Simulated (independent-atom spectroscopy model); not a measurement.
# X-ray reflectivity of TiN / ZrO₂ / HfN / Al₂O₃

Simulated: specular X-ray reflectivity by Parratt recursion with Névot-Croce roughness and Henke factors; no beam divergence or background; θ is the grazing angle of incidence, not 2θ. Photon energy 8047.8 eV; layers from the top.

| layer | density (g/cm³) | thickness (nm) | roughness of its top (nm) |
| --- | --- | --- | --- |
| TiN | 4.58 | 6.24 | 0.16 |
| ZrO₂ | 5.67 | 9.43 | 0.42 |
| HfN | 12.45 | 36.1 | 0.59 |
| Al₂O₃ | 3.95 | substrate | 0.98 |

| θ (°) | log₁₀ R |
| --- | --- |
| 0.07 | -0.01 |
| 0.09 | -0.02 |
| 0.11 | -0.02 |
| 0.13 | -0.02 |
| 0.15 | -0.03 |
| 0.17 | -0.03 |
| 0.19 | -0.04 |
| 0.21 | -0.05 |
| 0.23 | -0.06 |
| 0.25 | -0.07 |
| 0.27 | -0.08 |
| 0.29 | -0.10 |
| 0.31 | -0.13 |
| 0.33 | -0.18 |
| 0.35 | -0.28 |
| 0.37 | -0.48 |
| 0.39 | -0.60 |
| 0.41 | -0.42 |
| 0.43 | -0.38 |
| 0.45 | -0.57 |
| 0.47 | -0.88 |
| 0.49 | -1.33 |
| 0.51 | -2.11 |
| 0.53 | -1.98 |
| 0.55 | -1.79 |
| 0.57 | -1.93 |
| 0.59 | -1.98 |
| 0.61 | -1.54 |
| 0.63 | -1.53 |
| 0.65 | -1.89 |
| 0.67 | -1.96 |
| 0.69 | -1.81 |
| 0.71 | -2.05 |
| 0.73 | -2.91 |
| 0.75 | -3.09 |
| 0.77 | -2.99 |
| 0.79 | -4.52 |
| 0.81 | -2.79 |
| 0.83 | -2.46 |
| 0.85 | -2.62 |
| 0.87 | -2.78 |
| 0.89 | -2.47 |
| 0.91 | -2.35 |
| 0.93 | -2.54 |
| 0.95 | -2.97 |
| 0.97 | -3.04 |
| 0.99 | -2.98 |
| 1.01 | -3.30 |
| 1.03 | -4.45 |
| 1.05 | -3.89 |
| 1.07 | -3.73 |
| 1.09 | -3.91 |
| 1.11 | -3.36 |
| 1.13 | -3.04 |
| 1.15 | -3.03 |
| 1.17 | -3.25 |
| 1.19 | -3.36 |
| 1.21 | -3.26 |
| 1.23 | -3.31 |
| 1.25 | -3.67 |

The reflectivity stays below one half from 0.37° on. Away from its ends the grid shows 11 minima deeper than 0.02 in log₁₀ R, and log₁₀ R is -3.7 at 1.25°.
